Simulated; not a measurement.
Input and command of a plane-wave DFT calculation:

```yaml
crystal:
  lattice:
    - [6.3467087319, 0.0, 0.0]
    - [0.0, 6.539957876, 0.0]
    - [0.0, 0.0, 4.271823185]
  atoms:
    - { symbol: In, position: [0.225, 0.825, 0.5] }
    - { symbol: In, position: [0.725, 0.675, 0.0] }
    - { symbol: In, position: [0.775, 0.175, 0.5] }
    - { symbol: In, position: [0.275, 0.325, 0.0] }
    - { symbol: Bi, position: [0.5, 0.5, 0.5] }
    - { symbol: Bi, position: [0.0, 0.0, 0.0] }
basis:
  ecutwfc: 420
kpoints:
  mp_grid: { grid: [4, 4, 4] }
hamiltonian:
  xc: pbe
scf:
  occupations: { method: gaussian, width: 0.1 }
  lower_state_search: "off"
output:
  forces: true
  stress: true
  eigenvalues: true
relax:
  adjacent_minimum: "off"
  f_tol: 0.04
  max_steps: 70
  cell: { stress_tol: 0.4 }
```

```bash
dft run input.yaml --threads 1 --pin off --max-ram 2560MiB --backend cpu --events-out ev --progress --plain --runs-dir out
```

Processor: Arm Neoverse V2, 1 thread, on a host shared with other jobs.

Task: Estimate time, memory and problem size.

Result: About 4.7 min on 1 thread of Arm Neoverse V2, on a shared host, peak memory 0.57 GiB. It solves 50 bands at 27 k points (the mesh reduced by the symmetry that the task leaves, which can be less than the crystal's) with about 4141 plane waves (on the last cell), in 106 SCF iterations over 17 ionic steps.
